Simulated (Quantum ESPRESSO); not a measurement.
# Kohn-Sham bands of SiC (P3m1)

```xyz
10
Lattice="3.0765 0.0000 0.0000 -1.5383 2.6644 0.0000 0.0000 0.0000 12.5837" Properties=species:S:1:pos:R:3 pbc="T T T"
Si     0.0000     0.0000     5.0301
Si     0.0000     0.0000    -2.5157
Si     1.5383    -0.8881     0.0010
Si    -1.5383     0.8881     2.5156
Si     1.5383    -0.8881    -5.0362
C      0.0000     0.0000    -0.6236
C     -1.5383     0.8881     4.4045
C      1.5383    -0.8881     1.8889
C      0.0000     0.0000    -5.6661
C      1.5383    -0.8881    -3.1445
```

Cell from Materials Project (mp-568619), symmetrised, no further relaxation. COD (Crystallography Open Database) has the formula in 5 space groups, this one among them (matched by group alone). Level: PBEsol, no spin polarisation, no spin-orbit coupling; pw.x of Quantum ESPRESSO at 66 Ry with PseudoDojo potentials, 6×6×4 k-points, Wannier90. Density: 12×12×4 mesh, Gaussian smearing 0.01 Ry.

Energies are relative to the valence-band maximum; weights are on the orthonormalised atomic waves of the pseudopotential files, averaged over the group. 40 electrons a cell are treated as valence.

```csv
bands,from (eV),to (eV),filling,weight on atomic waves
1–5,-15.53,-10.22,filled,(withheld)
6–20,-8.69,0.00,filled,(withheld)
```

Problem. Which atomic shells make up each group?

Solution. 
- 1–5, weight on atomic waves: C 2s 44 %, Si 3p 31 %, Si 3s 18 %
- 6–20, weight on atomic waves: C 2p 62 %, Si 3p 24 %, Si 3s 8 %

The Kohn-Sham gap over both meshes and the path is 1.63 eV.
